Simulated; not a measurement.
In DFT-PBE with PAW potentials, TiC in the cubic phase (Pm-3m; Ti on 3c, C on 3d) relaxes to a = 4.255 Å. C has 4 nearest neighbours from 2.13 Å (square planar). Its formation energy from the elements is 0.51 eV/atom, with no fitted shifts.

Electronic character: metallic (no gap).

The bulk modulus is 1690 kbar.

The start of the workflow was typed in or built on a structure type; neither database checked (COD, Materials Project) lists it. It is not the phase usual at ambient conditions (space group No. 225). The cell was relaxed with PBE under the symmetry of its start; its stability against distortions is not shown here. The run is not spin-polarised. Its formation energy is positive at this level, so the cell may be metastable or incomplete. The references are the lowest solids computed at this level, not always the standard phases.

Potentials: the earlier of the program's two PAW sets.
